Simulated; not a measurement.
Eu (bcc (W type), Im-3m) is relaxed with plane-wave PAW r²SCAN+D4. What lattice parameters of the conventional cell result?

a = 4.428 Å.

Its a lies over 2 % below tabulated measurements. The moment is 7.86 μB per atom. The half-filled 4f shell of ordinary divalent europium gives 7 μB, and spin-polarised conduction electrons can add to it. The total moment alone doesn't settle the valence or explain the short lattice parameter.

Symmetry was held in the r²SCAN+D4 relaxation. Spin order of the final state: ferromagnetic, chosen from 3 collinear starts compared on coarse meshes (ties went to the first, and starts can fall back to one state), not a proven ground state. Textbook magnetic order: helical. The 4f shell is in the valence, and the state reached may lie above the lowest one. Other orbital occupations within this spin state were not tried. No Hubbard U is applied. The pairwise dispersion correction was not fitted to metals. Scalar-relativistic: spin–orbit coupling is off unless named, which matters more the heavier the elements.

Potentials: the earlier of the program's two PAW sets. The files were generated under PBE; for other functionals the program regenerates the frozen cores, and for LDA and PBEsol the local potential too.
